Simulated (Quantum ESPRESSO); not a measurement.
```yaml
crystal:
  lattice:
    - [0.00000, 4.34348, 4.34348]
    - [4.34348, 0.00000, 4.34348]
    - [4.34348, 4.34348, 0.00000]
  atoms:
    - { symbol: Ba, position: [0.25000, 0.25000, 0.25000] }
    - { symbol: Ba, position: [0.75000, 0.75000, 0.75000] }
    - { symbol: Ta, position: [0.50000, 0.50000, 0.50000] }
    - { symbol: Bi, position: [0.00000, 0.00000, 0.00000] }
    - { symbol: O, position: [0.26922, 0.73078, 0.73078] }
    - { symbol: O, position: [0.73078, 0.26922, 0.26922] }
    - { symbol: O, position: [0.73078, 0.26922, 0.73078] }
    - { symbol: O, position: [0.26922, 0.73078, 0.26922] }
    - { symbol: O, position: [0.73078, 0.73078, 0.26922] }
    - { symbol: O, position: [0.26922, 0.26922, 0.73078] }
```
The cell comes from the Materials Project (a computed structure). It is Ba2TaBiO6 in Fm-3m; whether this form has been observed was not checked. Stability against distortions was not tested. The run has no spin polarisation.

A lattice sum over point charges, one formal value an element (Ba +2, Ta +5, Bi +3, O -2), with no Sternheimer factor, costs far less than a self-consistent run. Taken along the main axis of each site's self-consistent tensor, it gives:

```csv
site,"V along that axis, point charges (a.u.)"
"O (atoms 5, 6, 7, 8, 9, 10)",0.175
```

Question: How do the values of PBE PAW (JTH datasets; density from pw.x of a modified build of Quantum ESPRESSO, gradients reconstructed from it by a script) compare?

Answer: 
| site | Vzz, PAW (a.u.) | PAW over point charges |
|---|---|---|
| O | 0.191 | 1.1 |
  Cores are frozen. Against all-electron runs on small test molecules, this scheme's |Vzz| missed by −2 to +6 % on O.
